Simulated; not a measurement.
Level: r2SCAN, no spin polarisation; 500 eV; 6×6×6 Γ-centred mesh; tetrahedron occupations; fixed geometry.

Computed maps in the lattice plane spanned by b (left to right, 4.20 Å, 13 points from zero) and c (bottom to top, 4.20 Å, 13 points from zero), 90° apart, at height 0.000 along a. The fields are smooth PAW ones with compensation charges, not the true ones near nuclei.

Valence density. Digits on a logarithmic scale: 0 up to 0.03 e/Å³, each further digit a factor of 1.6, 9 from 1.3 e/Å³ up:
```
9997533335799
9986444444689
7765556655567
5545689986545
3345899998543
3346999999643
3346999999643
3345899998543
5545689986545
7765556655567
9986444444689
9997533335799
9997533335799
```

**Question.** The cell is TlPd$_{3}$. Which atoms lie within 0.2 Å of this plane, and where (fractions of b and c)?

**Answer.** Pd at (0.50, 0.50), Tl at (0.00, 0.00). The whole cell:
```xyz
4
Lattice="4.2018 0.0000 0.0000 0.0000 4.2018 0.0000 0.0000 0.0000 4.2018" Properties=species:S:1:pos:R:3 pbc="T T T"
Pd    0.0000    2.1009    2.1009
Pd    2.1009    0.0000    2.1009
Pd    2.1009    2.1009    0.0000
Tl    0.0000    0.0000    0.0000
```

Origin: a known structure type with other elements, at an estimated volume, so it need not be a known compound. Caveats: empty levels are not fully converged.

Timing: the run behind this (4 atoms in its input) needed 14 s of wall time on one thread (processor not recorded). The program was a development build.
